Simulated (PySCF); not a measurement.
Data sheet of the cation C2H3F2+ (SMILES C[C+](F)F, charge +1, singlet)

```tsv
quantity	value	level	conditions
highest occupied level	-17.00 eV	PBE/def2-TZVPD, PySCF	[1]
highest occupied level	-21.21 eV	ωB97X/def2-TZVPD, PySCF	[1]
mean static polarisability	25.4 bohr³	PBE/def2-TZVPD, PySCF	[1]
mean static polarisability	24.2 bohr³	ωB97X/def2-TZVPD, PySCF	[1]
orbital gap	6.19 eV	PBE/def2-TZVPD, PySCF	[1]
orbital gap	13.96 eV	ωB97X/def2-TZVPD, PySCF	[1]
```

[1] gas phase, geometry PBE-D3(BJ)/def2-SVP.

Levels differ between rows, so values are not all on one footing.
